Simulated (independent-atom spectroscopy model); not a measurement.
# Angle-resolved photoemission from 4.9 nm CeO₂ on SiC

Simulated: angle-resolved photoelectron peak ratio of a uniform film on a substrate, with effective attenuation lengths from TPP-2M inelastic mean free paths (nominal band gaps) corrected for elastic scattering by the single-scattering albedo, Dirac-Hartree-Slater cross sections, magic-angle geometry in the dipole approximation. Angles are from the surface normal. Film CeO₂ (6.73 g/cm³) on SiC (3.21 g/cm³), photon energy 1253.6 eV, peaks Ce 3d5/2 (film) and C 1s (substrate).

Attenuation lengths: 0.689 nm for the film peak in the film, 1.43 nm for the substrate peak in the film and 1.93 nm in the substrate.

The ratio is R = R∞·[1 − exp(−d/(L_f cos θ))]/exp(−d/(L_s cos θ)), with L_f and L_s the first two lengths and R∞ = 4.958 the ratio of the bulk signals, which holds the third.

```tsv
emission angle (°)	film/substrate ratio
0	154
10	162
20	192
30	262
```
